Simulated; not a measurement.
## Strain and the gap of LuTlS2 (R-3m)

LuTlS2 (R-3m) from a database structure, relaxed with r2SCAN+rVV10 in a PAW code. It is trigonal, R-3m (No. 166); a = 3.898 Å, c = 22.417 Å in the conventional setting, 24.58 Å³ an atom. Lu is surrounded by 6 S at 2.68 Å; Tl is surrounded by 6 S at 3.20 Å; S is surrounded by 3 Lu at 2.68 Å and 3 Tl at 3.20 Å.

The axes x, y and z are those of this cell:
```
Lu Tl S
1.0
     1.94893    1.12522    7.47224
    -1.94893    1.12522    7.47224
     0.00000   -2.25043    7.47224
Lu Tl S
1 1 2
Direct
  0.00000 0.00000 0.00000
  0.50000 0.50000 0.50000
  0.73199 0.73199 0.73199
  0.26801 0.26801 0.26801
```

Unstrained: With HSE06 the valence top lies at T and the conduction bottom at F, 1.721 eV higher; the smallest vertical gap, at T, is 3.246 eV. Meshes: HSE06 6×6×6. Strains are changes of length per length. After each strain the atoms were relaxed again with r2SCAN+rVV10 in this cell and within any symmetry left, so distortions that break it or need a larger cell weren't tested; points keep the names that they have in the unstrained zone. No spin polarisation and no zero-point or thermal motion.

Changes of the least gap in eV (an overlap counts as a negative gap):
```csv
strain,volume change (%),space group,HSE06
"epitaxial +2.59 % in the xy plane, free normal strain -1.80 %",+3.3,R-3m,+0.144
uniaxial +4.7 % along z,+4.7,R-3m,-0.074
uniaxial +2.96 % along x,+3.0,C2/m,+0.067
"biaxial +5.31 % in x and y, z held",+10.9,R-3m,+0.236
```

Epitaxial +2.59 % in the xy plane, free normal strain -1.80 %. HSE06: the gap goes from 1.721 to 1.865 eV (+0.144 eV).

Uniaxial +4.7 % along z, other directions held. HSE06: the gap goes from 1.721 to 1.647 eV (-0.074 eV).

Uniaxial +2.96 % along x, other directions held. HSE06: the gap goes from 1.721 to 1.788 eV (+0.067 eV).

Biaxial +5.31 % in x and y, z held. HSE06: the gap goes from 1.721 to 1.957 eV (+0.236 eV).

Spin-orbit coupling is left out; in compounds of Pb, Bi, Tl or Hg it can lower a gap by up to about 1 eV, split its edges or invert the bands.

Run times: 5 timed runs behind this (HSE06 single point; inputs of 4 atoms) took 4.2 to 5.2 min of wall time each (median 4.4 min), on 4 threads of Arm Neoverse V1. Launch command: `dft run input.yaml --threads 4 --pin off --max-ram 4608MiB --backend cpu --events-out ev --progress --plain --runs-dir out`. The hosts were shared, and the program was a development build.
